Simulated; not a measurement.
Li:
```cif
data_Li2
_chemical_formula_sum 'Li2'
_space_group_name_H-M_alt 'P 1'
_space_group_IT_number 1
_cell_length_a 2.95349
_cell_length_b 2.95349
_cell_length_c 4.83523
_cell_angle_alpha 90.000
_cell_angle_beta 90.000
_cell_angle_gamma 120.000
loop_
_space_group_symop_operation_xyz
  'x, y, z'
loop_
_atom_site_label
_atom_site_type_symbol
_atom_site_fract_x
_atom_site_fract_y
_atom_site_fract_z
_atom_site_occupancy
Li1 Li 0.33333 0.66667 0.25000 1
Li2 Li 0.66667 0.33333 0.75000 1
```

Relaxed with PBE+D3(BJ).

**Question.** Which orbitals make up the states near the Fermi level in PBE+D3(BJ) in a plane-wave PAW code?

**Answer.** Within 0.5 eV of the Fermi level: Li 2s 65 %, outside the projected shells 34 %. Projections are on Löwdin-orthogonalised atomic valence shells; empty p or d shells of many metals are not among them.

**Question.** Tabulate the density of states.

**Answer.** States/eV per cell of 2 atoms, in 0.25 eV bins, energy from the Fermi level.

```tsv
E (eV)	total	Li 2s	Li 1s
-3.85	0.00	0.00	0.00
-3.60	0.11	0.09	0.01
-3.35	0.24	0.21	0.03
-3.10	0.31	0.28	0.03
-2.85	0.37	0.34	0.03
-2.60	0.43	0.40	0.03
-2.35	0.46	0.43	0.02
-2.10	0.51	0.49	0.01
-1.85	0.55	0.53	0.01
-1.60	0.59	0.56	0.01
-1.35	0.63	0.59	0.00
-1.10	0.67	0.62	0.00
-0.85	0.71	0.63	0.00
-0.60	0.76	0.65	0.00
-0.35	0.83	0.65	0.01
-0.10	0.96	0.65	0.01
0.15	0.95	0.56	0.01
0.40	0.89	0.45	0.01
0.65	0.83	0.36	0.01
0.90	0.82	0.28	0.01
1.15	0.89	0.27	0.01
1.40	0.88	0.26	0.01
1.65	0.75	0.18	0.01
1.90	0.64	0.13	0.00
2.15	0.55	0.09	0.00
2.40	0.39	0.07	0.00
2.65	0.23	0.03	0.00
2.90	0.20	0.02	0.00
3.15	0.20	0.02	0.00
3.40	0.53	0.18	0.01
3.65	0.79	0.21	0.01
3.90	1.46	0.59	0.03
4.15	1.31	0.42	0.02
4.40	0.96	0.23	0.01
4.65	0.85	0.16	0.00
```

Space group P6_3/mmc (hcp (Mg type)). The first step of the workflow began from a Materials Project structure, measured or hypothetical; the Crystallography Open Database files this formula in space group No. 194, but the cells were not matched. It is not the phase usual at ambient conditions (space group No. 229). The PBE+D3(BJ) relaxation kept the symmetry of its start; its stability against distortions is not shown here. The pairwise dispersion correction was not fitted to metals.

Potentials: the earlier of the program's two PAW sets.
